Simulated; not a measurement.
Si (space group Cmcm)

```
CELL_PARAMETERS angstrom
      1.90036    -5.31985     0.00000
      1.90036     5.31985     0.00000
      0.00000     0.00000    12.57001
ATOMIC_POSITIONS crystal
  Si 0.75704 0.24296 0.44499
  Si 0.24296 0.75704 0.55501
  Si 0.24296 0.75704 0.94499
  Si 0.75704 0.24296 0.05501
  Si 0.42874 0.57126 0.65722
  Si 0.57126 0.42874 0.34278
  Si 0.57126 0.42874 0.15722
  Si 0.42874 0.57126 0.84278
  Si 0.97112 0.02888 0.40927
  Si 0.02888 0.97112 0.59073
  Si 0.02888 0.97112 0.90927
  Si 0.97112 0.02888 0.09073
```

A phonon eigenvector at Γ is frozen into this cell: atom i moves by Q times the vector below, so Q is the largest atomic displacement, in Å. The cell is held.

```json
[
 {"atom": "Si1", "x": "0.000", "y": "-0.477", "z": "0.879"},
 {"atom": "Si2", "x": "0.000", "y": "0.477", "z": "-0.879"},
 {"atom": "Si3", "x": "0.000", "y": "-0.477", "z": "-0.879"},
 {"atom": "Si4", "x": "0.000", "y": "0.477", "z": "0.879"},
 {"atom": "Si5", "x": "0.000", "y": "-0.798", "z": "0.162"},
 {"atom": "Si6", "x": "0.000", "y": "0.798", "z": "-0.162"},
 {"atom": "Si7", "x": "0.000", "y": "-0.798", "z": "-0.162"},
 {"atom": "Si8", "x": "0.000", "y": "0.798", "z": "0.162"},
 {"atom": "Si9", "x": "0.000", "y": "-0.360", "z": "-0.232"},
 {"atom": "Si10", "x": "0.000", "y": "0.360", "z": "0.232"},
 {"atom": "Si11", "x": "0.000", "y": "-0.360", "z": "0.232"},
 {"atom": "Si12", "x": "0.000", "y": "0.360", "z": "-0.232"}
]
```

Level of theory: LDA (plane waves to 420 eV, PAW, scalar-relativistic). k mesh 8×8×2 (Γ-centred), Fermi-Dirac smearing 0.05 eV. Energies are smeared free energies. Si was relaxed with its symmetry unable to fall. This structure of Si comes from the Materials Project and wasn't matched to a measured cell, so whether it has been observed is unchecked; the measured ambient cells at hand have space group No. 227. ΔE is measured from the undisplaced structure.

```json
[
 {"Q (Å)": "-0.1000", "ΔE (meV/cell)": "798"},
 {"Q (Å)": "-0.0833", "ΔE (meV/cell)": "554"},
 {"Q (Å)": "-0.0667", "ΔE (meV/cell)": "withheld"},
 {"Q (Å)": "-0.0500", "ΔE (meV/cell)": "200"},
 {"Q (Å)": "-0.0333", "ΔE (meV/cell)": "89"},
 {"Q (Å)": "-0.0167", "ΔE (meV/cell)": "22"},
 {"Q (Å)": "0.0000", "ΔE (meV/cell)": "0"},
 {"Q (Å)": "0.0167", "ΔE (meV/cell)": "22"},
 {"Q (Å)": "0.0333", "ΔE (meV/cell)": "89"},
 {"Q (Å)": "0.0500", "ΔE (meV/cell)": "200"},
 {"Q (Å)": "0.0667", "ΔE (meV/cell)": "withheld"},
 {"Q (Å)": "0.0833", "ΔE (meV/cell)": "554"},
 {"Q (Å)": "0.1000", "ΔE (meV/cell)": "798"}
]
```

Problem. Fit an even polynomial form (powers 2, 4) to the given rows and predict ΔE at Q = 0.0667.

Solution. Least squares on the 11 given rows: ΔE = (80030)·Q² + (-23220)·Q⁴, in meV/cell with Q in Å; root-mean-square residual 0.2 meV/cell. At 0.0667 the fit gives 356 meV/cell; the calculation gives 355 meV/cell, so the interpolation is off by 1 (+0.3 %). The quadratic term alone would give 356 meV/cell. The small quartic term comes from the rounding of Q and ΔE in the table and is no sign of anharmonicity: over this range the mode is harmonic to within that rounding.

(For displaced atoms, the force is minus the slope of the energy, and its curvature is a force constant, which sets phonon frequencies.)
